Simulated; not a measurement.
### Question
Each is relaxed and computed with r²SCAN in a plane-wave PAW code. Which is the only metal?
A) HfSiO4, I4_1/amd (O on 16h, Si on 4b, Hf on 4a)
B) ZnCu2SiTe4, I-42m (Zn on 2a, Si on 2b, Cu on 4d, Te on 8i)
C) HfBeSi, P6_3/mmc (Hf on 2a, Be on 2c, Si on 2d)
D) SiO2, I4/mmm (Si on 8h, O on 8f, O on 8i)

### Answer
C, HfBeSi, P6_3/mmc (Hf on 2a, Be on 2c, Si on 2d). HfBeSi: metal; HfSiO4: gap 6.00 eV (indirect); SiO2: gap 6.08 eV; ZnCu2SiTe4: gap 0.50 eV (indirect). Not the usual ambient phase: SiO2, I4/mmm (Si on 8h, O on 8f, O on 8i). Standing as an ambient phase not checked: HfBeSi, P6_3/mmc (Hf on 2a, Be on 2c, Si on 2d); ZnCu2SiTe4, I-42m (Zn on 2a, Si on 2b, Cu on 4d, Te on 8i). Unstable at this level: SiO2, I4/mmm (Si on 8h, O on 8f, O on 8i). All cells were relaxed under the symmetry of their starts (and spin orders); stability against distortions was not tested throughout. Rows with no word on spin ran without spin polarisation. Spin–orbit coupling is left out wherever it is not named.

Potentials: the later of the program's two PAW sets.
